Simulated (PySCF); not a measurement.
A molecule has these computed properties:

* **orbital gap (B3LYP/def2-TZVPD, PySCF; gas phase, geometry TPSSh-D3(BJ)/def2-TZVP)**: 3.84 eV
* **mean static polarisability (B3LYP/def2-TZVPD, PySCF; gas phase, geometry TPSSh-D3(BJ)/def2-TZVP)**: 34.5 bohr³
* **orbital gap (PBE/def2-TZVPD, PySCF; gas phase, geometry ωB97X-D3(BJ)/def2-TZVP)**: 2.30 eV
* **dipole moment (B3LYP/def2-TZVPD, PySCF; gas phase, geometry TPSSh-D3(BJ)/def2-TZVP)**: 6.75 D
* **orbital gap (ωB97X/def2-TZVPD, PySCF; gas phase, geometry ωB97X-D3(BJ)/def2-TZVP)**: 8.89 eV
* **orbital gap (PBE/def2-TZVPD, PySCF; gas phase, geometry TPSSh-D3(BJ)/def2-TZVP)**: 2.25 eV
* **mean static polarisability (PBE/def2-TZVPD, PySCF; gas phase, geometry ωB97X-D3(BJ)/def2-TZVP)**: 35.1 bohr³
* **dipole moment (PBE/def2-TZVPD, PySCF; gas phase, geometry TPSSh-D3(BJ)/def2-TZVP)**: 6.40 D
* **dipole moment (PBE/def2-TZVPD, PySCF; gas phase, geometry ωB97X-D3(BJ)/def2-TZVP)**: 6.29 D

Problem. Which substance is it?
A) NTi (SMILES [N]#[Ti], multiplicity 2)
B) CH6Ti (SMILES [CH3][TiH3])
C) O2Ti (SMILES [O]=[Ti]=[O])
D) H3ITi (SMILES [TiH3][I])

Solution. C, O2Ti (SMILES [O]=[Ti]=[O]). The others differ: CH6Ti (SMILES [CH3][TiH3]), computed at a geometry that is not an energy minimum, has mean static polarisability 63.2 bohr³ (PBE/def2-TZVPD, PySCF; gas phase, geometry B3LYP-D3(BJ)/def2-TZVP) and orbital gap 10.58 eV (ωB97X/def2-TZVPD, PySCF; gas phase, geometry B3LYP-D3(BJ)/def2-TZVP); NTi (SMILES [N]#[Ti], multiplicity 2) has mean static polarisability 87.2 bohr³ (B3LYP/def2-TZVPD, PySCF; gas phase, geometry PBE0-D3(BJ)/def2-TZVPD) and dipole moment 3.42 D (B3LYP/def2-TZVPD, PySCF; gas phase, geometry PBE0-D3(BJ)/def2-TZVPD); H3ITi (SMILES [TiH3][I]) has dipole moment 0.14 D (B3LYP/def2-TZVPD, PySCF; gas phase, geometry PBE0-D3(BJ)/def2-TZVP) and mean static polarisability 83.3 bohr³ (PBE/def2-TZVPD, PySCF; gas phase, geometry PBE0-D3(BJ)/def2-TZVP).
